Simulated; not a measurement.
The cell below belongs to a search over invented structures; it isn't taken from experiment.

Input and command of a plane-wave DFT calculation:

```yaml
crystal:
  lattice:
    - [4.0594016009, 0.0, 0.0]
    - [0.0, 4.0594016009, 0.0]
    - [0.0, 0.0, 3.2502194272]
  atoms:
    - { symbol: Ti, position: [0.5, 0.5, 0.5] }
    - { symbol: W, position: [0.0, 0.0, 0.5] }
    - { symbol: C, position: [0.0, 0.5, 0.3695562854] }
    - { symbol: C, position: [0.5, 0.0, 0.6304437146] }
basis:
  ecutwfc: 420
kpoints:
  mp_grid: { grid: [12, 12, 14] }
hamiltonian:
  xc: pbe
scf:
  occupations: { method: gaussian, width: 0.1 }
output:
  forces: true
  stress: true
  eigenvalues: true
relax:
  adjacent_minimum: "off"
  f_tol: 0.01
  max_steps: 80
  cell: { stress_tol: 0.05 }
```

```bash
dft run input.yaml --threads 1 --pin off --max-ram 2560MiB --backend cpu --events-out ev --progress --plain --runs-dir out
```

Processor: Intel(R) Xeon(R) Processor @ 2.50GHz (Skylake/Cascade Lake), 1 thread, on a host shared with other jobs.

Q: Estimate time, memory and problem size.

A: About 7.5 min, peak memory 0.59 GiB. It solves 21 bands at 224 k points (after reduction by symmetry) with about 1019 plane waves (on the last cell), in 45 SCF iterations over 7 ionic steps.
